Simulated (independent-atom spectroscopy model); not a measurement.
Model calculation of the refractive index n = 1 − δ + i β from Henke atomic scattering factors, independent atoms; the tables cover 30 eV to 30 keV.

The intended calculation: Tb₆OsI₁₀, density 6.125 g/cm³, photon energy 9251.7 eV.

Problem. This was typed. What does the program do?

```yaml
formula: Tb6OsI10
density: 6.125   # g/cm3
photon_energy: 9.2517   # eV
```

Solution. It refuses the input: photon energy outside the tables. The energy was typed in keV where eV is read. The sound input gives δ = 1.188e-05 and β = 1.600e-06.
